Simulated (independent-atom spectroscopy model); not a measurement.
Calculated: specular X-ray reflectivity by Parratt recursion with Névot-Croce roughness and Henke factors; no beam divergence or background; θ is the grazing angle of incidence, not 2θ. Photon energy 10000 eV (λ = 1.2398 Å).

Problem. A film of W lies on GaN (density 6.15 g/cm³, roughness 0.35 nm). What thickness, density and surface roughness give this curve?

(θ (°), log₁₀ R): (0.100, -0.01), (0.150, -0.02), (0.200, -0.03), (0.250, -0.05), (0.300, -0.08), (0.350, -0.15), (0.400, -0.29), (0.450, -0.59), (0.500, -1.20), (0.550, -2.07), (0.600, -1.79), (0.650, -1.61), (0.700, -1.68), (0.750, -1.93), (0.800, -2.37), (0.850, -2.95), (0.900, -2.84), (0.950, -2.54), (1.000, -2.45), (1.050, -2.52), (1.100, -2.73), (1.150, -3.11), (1.200, -3.54), (1.250, -3.46), (1.300, -3.19), (1.350, -3.07), (1.400, -3.09), (1.450, -3.24), (1.500, -3.52), (1.550, -3.88), (1.600, -3.96), (1.650, -3.74), (1.700, -3.59), (1.750, -3.56), (1.800, -3.64), (1.850, -3.84), (1.900, -4.12), (1.950, -4.30), (2.000, -4.20), (2.050, -4.04), (2.100, -3.97), (2.150, -4.00), (2.200, -4.12), (2.250, -4.32), (2.300, -4.51), (2.350, -4.54), (2.400, -4.44), (2.450, -4.35), (2.500, -4.33), (2.550, -4.40), (2.600, -4.53), (2.650, -4.69), (2.700, -4.78), (2.750, -4.76), (2.800, -4.69), (2.850, -4.65), (2.900, -4.67), (2.950, -4.75), (3.000, -4.87), (3.050, -4.97)

Solution. The curve was made with thickness 9.32 nm, density 16.72 g/cm³ and roughness 0.11 nm. In a fit the fringe spacing fixes the thickness, the fringe contrast, and the critical angle where the film's is the higher one, the density, and the decay at high angle the roughness. Three successive clear minima on this grid, from 1.95° to 2.7°, give λ/(2Δsin θ) ≈ 9.5 nm without a refraction correction.
